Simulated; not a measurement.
## Nb2SnC: computed property card

Nb2SnC:
```yaml
crystal:
  lattice:
    - [3.26296, 0.00000, 0.00000]
    - [-1.63148, 2.82581, 0.00000]
    - [0.00000, 0.00000, 13.79015]
  atoms:
    - { symbol: Nb, position: [0.33333, 0.66667, 0.08269] }
    - { symbol: Nb, position: [0.66667, 0.33333, 0.91731] }
    - { symbol: Nb, position: [0.66667, 0.33333, 0.58269] }
    - { symbol: Nb, position: [0.33333, 0.66667, 0.41731] }
    - { symbol: Sn, position: [0.33333, 0.66667, 0.75000] }
    - { symbol: Sn, position: [0.66667, 0.33333, 0.25000] }
    - { symbol: C, position: [0.00000, 0.00000, 0.00000] }
    - { symbol: C, position: [0.00000, 0.00000, 0.50000] }
```

Space group P6_3/mmc (No. 194); conventional cell a = 3.263 Å, b = 3.263 Å, c = 13.790 Å, α = 90.00°, β = 90.00°, γ = 120.00°.

Method: the unnamed program at the r²SCAN level (PAW). Geometry: relaxed at this level of theory. Other levels are named where they apply.

### Cell and energy

* **Volume per atom**: 15.89 Å³
* **Density**: 8.27 g/cm³
* **Formation energy from the elements (no fitted shifts)**: -0.49 eV/atom

### Electronic structure

- Electronic character = metallic (no gap)
- Density of states at the Fermi level = 0.42 states/eV per atom (mean over ±0.08 eV)
- Gap with spin–orbit coupling = none (metallic)

### Mechanics

- Bulk modulus (Birch–Murnaghan fit): 163 GPa (rough: the volumes run from 0.91 to 1.09 of the relaxed one, and at the largest the cell changes shape abruptly, with a shorter c than at 1.06)
- Elastic constants (relaxed ions, GPa): C11 = 262, C12 = 102, C13 = 135, C33 = 271, C44 = 106
- Mechanical stability: stable (all eigenvalues of C positive)
- Hill bulk and shear moduli: 170 and 84.6 GPa
- Young's modulus: 218 GPa
- Poisson's ratio: 0.29
- Debye temperature from the elastic constants: 423 K

### Phonons

Highest zone-centre frequency: 619 cm⁻¹
Zone-centre stability: no imaginary mode at Γ

### Charges

* **Bader charges**: Nb +1.28, Sn -0.67, C -1.89 e

The workflow started from a Materials Project entry (that database holds measured and hypothetical structures alike); the Crystallography Open Database copy checked does not list it. Whether it is the stable phase at ambient conditions was not checked. Symmetry was held in the r²SCAN relaxation. The run is not spin-polarised. As this level gives no gap, shear constants depend on the k-mesh and smearing (Fermi–Dirac, 0.1 eV here). As this level gives no gap, phonon frequencies hold no LO–TO term and depend on the k-mesh and smearing (Fermi–Dirac, 0.1 eV here). The references are the lowest solids computed at this level, not always the standard phases. Spin–orbit coupling is left out wherever it is not named.

Potentials: the later of the program's two PAW sets.
